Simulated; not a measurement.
The relaxed structure here is a generated cell of Al: the first start was made by placing the elements on the sites of a structure type, and the end was not matched to a known phase here, so it may be hypothetical. Known forms of Al include space group No. 225.

The end point of a relaxation of Al. Space group P6₃/mmc (No. 194). Computed with PBEsol (plane waves to 420 eV, PAW, scalar-relativistic).

```cif
data_Al2
_chemical_formula_sum 'Al2'
_space_group_name_H-M_alt 'P 1'
_space_group_IT_number 1
_cell_length_a 4.13318
_cell_length_b 4.13318
_cell_length_c 2.72335
_cell_angle_alpha 90.000
_cell_angle_beta 90.000
_cell_angle_gamma 120.000
loop_
_space_group_symop_operation_xyz
  'x, y, z'
loop_
_atom_site_label
_atom_site_type_symbol
_atom_site_fract_x
_atom_site_fract_y
_atom_site_fract_z
_atom_site_occupancy
Al1 Al 0.33333 0.66667 0.75000 1
Al2 Al 0.66667 0.33333 0.25000 1
```

```yaml
volume_per_atom: 20.15 Å³
band_gap: zero (metallic)
Density of states at the Fermi level: about 0.32 states/eV/atom (0.05 eV Fermi–Dirac broadening, 13×13×17 k-mesh)
shortest_distances: Al–Al 2.72 Å
k-mesh: 13×13×17
```

No spin polarisation in the result.

The run could not lose the symmetry of its start: the end is stationary, and may be a saddle point rather than a minimum.

It was reached from a disturbed copy of a P6/mmm (No. 191) cell, against which it lies -0.35 eV/atom.
